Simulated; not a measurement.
According to plane-wave PAW PBE, VSe$_{2}$ in the CdI2 type structure (P-3m1) relaxes to a = 3.344 Å, c = 7.083 Å. Se has 3 nearest neighbours from 2.49 Å (trigonal pyramidal); V has 6 nearest neighbours from 2.49 Å (octahedral). Against the elements it lies at -0.70 eV/atom, with no fitted shifts.

Electronic character: metallic (no gap). The magnetic state found is ferromagnetic. The net moment is 0.21 μB per atom.

The workflow started from an entry of the Crystallography Open Database (COD). Whether it is the stable phase at ambient conditions was not checked. The PBE relaxation kept the symmetry of its start; its stability against distortions is not shown here. The final state is ferromagnetic, chosen from 5 collinear starts compared on coarse meshes (ties went to the first, and starts can fall back to one state), not a proven ground state. No Hubbard U is applied. A crystal of weakly bound layers computed without a dispersion correction: the cell and the soft elastic constants depend strongly on that. The compound may be a true metal, but semilocal functionals without U, or a wrong spin order, can also close a gap. The references are the lowest solids computed at this level, not always the standard phases. Scalar-relativistic: spin–orbit coupling is off unless named, which matters more the heavier the elements.

Potentials: the later of the program's two PAW sets.
